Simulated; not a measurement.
**LaAlGe**

Level of theory: DFT, PBE, scalar-relativistic, no spin polarisation; plane waves to 420 eV with PAW datasets, 10×10×10 k-mesh, Gaussian smearing of 0.05 eV. The datasets are the program's generated set soft_2.

```yaml
crystal:
  lattice:
    - [-2.18704, 2.18704, 7.42608]
    - [2.18704, -2.18704, 7.42608]
    - [2.18704, 2.18704, -7.42608]
  atoms:
    - { symbol: La, position: [0.74940, 0.74940, 0.00000] }
    - { symbol: La, position: [0.49940, 0.99940, 0.50000] }
    - { symbol: Al, position: [0.33289, 0.33289, 0.00000] }
    - { symbol: Al, position: [0.08289, 0.58289, 0.50000] }
    - { symbol: Ge, position: [0.16602, 0.16602, 0.00000] }
    - { symbol: Ge, position: [0.91602, 0.41602, 0.50000] }
```

The chain of runs began from a cell as deposited in COD, expanded in volume.

The run above is the reference. The same cell was run again with other input settings; several of them aren't fit for production, so the rows show the settings' effect and aren't properties of the material.

```tsv
keys changed	outcome	ΔE (meV/atom)	P (GPa)	gap on the mesh (eV)	cell moment (μB)	largest force component (eV/Å)	SCF iterations	rough core-seconds	new warnings
none (reference)	converged	0.0	0.0	metal	–	0.003	–	–	–
hamiltonian.dispersion: "d3bj"; kpoints.mp_grid.grid: [10, 10, 10] → [5, 5, 5]	converged	–	-2.5	metal	–	0.058	6	7	–
hamiltonian.hubbard: {"sites": [{"species": "La", "l": "f", "u_eff": 1.0}], "double_counting": "fll"}	converged	–	0.1	metal	–	0.004	9	80	filled band counts differ across k points
hamiltonian.dispersion: "d3bjatm"; crystal.symmetry: {"detect": false}; kpoints.mp_grid.grid: [10, 10, 10] → [5, 5, 5]	converged	–	-2.2	metal	–	0.058	7	40	–
scf.n_extra_bands: 4	converged	0.0	0.0	metal	–	0.003	7	60	–
scf.n_extra_bands: 4; scf.mixing.algorithm: "broyden"; scf.mixing.beta: 0.9; scf.mixing.ndim: 2	converged	0.0	0.0	metal	–	0.003	7	60	–
```

ΔE is the energy with the smearing extrapolated to zero. It is left out where the change alters the Hamiltonian or the spin treatment. The varied runs start from atomic densities (corrected by the program's trained start where that serves), with the default search for lower states unless a row changes it.

(1) What happens with these changes: kpoints.mp_grid.grid: [10, 10, 10] → [7, 7, 7]; basis.xc_grid: 3; hamiltonian.dispersion: "d3bjatm"?

(2) What happens with these changes: scf.lower_state_search: "light"; scf.occupations.width: 0.05 → null; scf.occupations.method: "gaussian" → "tetrahedron"?

Answers:

(1) outcome converged, P (GPa) -2.2, gap on the mesh (eV) metal, largest force component (eV/Å) 0.011, SCF iterations 7, rough core-seconds 18.

(2) outcome converged, ΔE (meV/atom) 0.0, P (GPa) 0.0, gap on the mesh (eV) metal, largest force component (eV/Å) 0.004, SCF iterations 7, rough core-seconds 50, new warnings band table not solved further; tetrahedron derivatives may miss energy slope.

The pair part of a dispersion correction pulls inward (a three-body part mostly pushes out), and in metals and ionic crystals with large ions it often overbinds.

2 further runs (cut off, refused for memory, with changed atoms or starts, or in doubt) are left out.

Of the reference: No spin–orbit coupling, a notable omission for heavy elements.
